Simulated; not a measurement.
According to PBEsol in a plane-wave PAW code, ZrTa in the CsCl type structure (Pm-3m) relaxes to a = 3.397 Å. Against the elements it lies at 0.20 eV/atom, with no fitted shifts.

Electronic character: metallic (no gap). Gap from PBEsol with spin–orbit coupling: none (metallic).

An equation-of-state fit gives a bulk modulus of 138 GPa. The relaxed-ion elastic constants in GPa are C11 = 162, C12 = 128, C44 = 40.4. The elastic constants imply a Debye temperature near 197 K. The highest mode at Γ lies at 172 cm^-1.

The start of the workflow was typed in or built on a structure type; neither database checked (COD, Materials Project) lists it. Whether it is the stable phase at ambient conditions was not checked. The PBEsol relaxation kept the symmetry of its start; of distortions, only those at the zone centre were tested. No spin polarisation was allowed. Its formation energy is positive at this level, so the cell may be metastable or incomplete. As this level gives no gap, shear constants depend on the k-mesh and smearing (Fermi–Dirac, 0.1 eV here). As this level gives no gap, phonon frequencies hold no LO–TO term and depend on the k-mesh and smearing (Fermi–Dirac, 0.1 eV here). The references are the lowest solids computed at this level, not always the standard phases. Spin–orbit coupling is left out wherever it is not named.

Potentials: the earlier of the program's two PAW sets. The files were generated under PBE; for other functionals the program regenerates the frozen cores, and for LDA and PBEsol the local potential too.
